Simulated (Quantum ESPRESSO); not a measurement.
Field gradients of Cs2HfF6 from a PBE PAW density (pw.x of a modified build of Quantum ESPRESSO, JTH datasets) with the all-electron reconstruction of Petrilli and co-workers. The input of pw.x:

```
&CONTROL
  calculation = 'scf'
  prefix = 'x'
  pseudo_dir = './pseudo'
  outdir = './out'
  tprnfor = .true.
/
&SYSTEM
  ibrav = 0
  nat = 9
  ntyp = 3
  ecutwfc = 45
  ecutrho = 180
  occupations = 'fixed'
  nbnd = 40
/
&ELECTRONS
  conv_thr = 1e-11
/
ATOMIC_SPECIES
Cs 132.905 Cs.GGA_PBE-JTH.UPF
Hf 178.490 Hf.GGA_PBE-JTH.UPF
F 18.998 F.GGA_PBE-JTH.UPF
CELL_PARAMETERS angstrom
    6.360739815161     0.000000000000     0.000000000000
   -3.180369907580     5.508562266792     0.000000000000
    0.000000000000     0.000000000000     4.970320000000
ATOMIC_POSITIONS crystal
Cs     0.333333000000     0.666667000000     0.695480000000
Cs     0.666666333333     0.333333666667     0.304520000000
Hf    -0.000000333333     0.000000333333     0.000000000000
F      0.848929666667     0.151070333333     0.778470000000
F      0.151069666667     0.848930333333     0.221530000000
F      0.848929666667     0.697860333333     0.778470000000
F      0.151069666667     0.302140333333     0.221530000000
F      0.302139666667     0.151070333333     0.778470000000
F      0.697859666667     0.848930333333     0.221530000000
K_POINTS automatic
4 4 5 0 0 0
```
Geometry: a computed entry of the Materials Project; it was not checked against measured cells. It is Cs2HfF6 in P-3m1; whether this form has been observed was not checked. Stability against distortions was not tested. Forces on the atoms reach 0.17 eV/Å at this level. The run has no spin polarisation.

Vzz is the sum of three terms, each taken along its main axis: the smooth valence density, the ions (nucleus and frozen core) with the augmentation charges of all other spheres, and the all-electron minus smooth density in the atom's own sphere. The split hangs on the datasets.  Cores are frozen. Against all-electron runs on small test molecules, this scheme's |Vzz| missed by −6 to +4 % (−29 % in KF) on F. Cs, Hf had no test against all-electron runs. Spin–orbit coupling is left out, a limit on Cs, Hf.

```tsv
site	smooth valence density	ions and other spheres	own sphere	Vzz (a.u.)
Cs (atoms 1, 2)	0.033	-0.033	___	___
Hf (atom 3)	0.040	-0.037	___	___
F (atoms 4, 5, 6, 7, 8, 9)	-0.222	0.284	___	___
```

### Question
What belongs in the gaps?

### Answer

- Cs (atoms 1, 2), own sphere: -0.078
- Cs (atoms 1, 2), Vzz (a.u.): -0.078
- Hf (atom 3), own sphere: 0.913
- Hf (atom 3), Vzz (a.u.): 0.916
- F (atoms 4, 5, 6, 7, 8, 9), own sphere: 0.197
- F (atoms 4, 5, 6, 7, 8, 9), Vzz (a.u.): 0.259
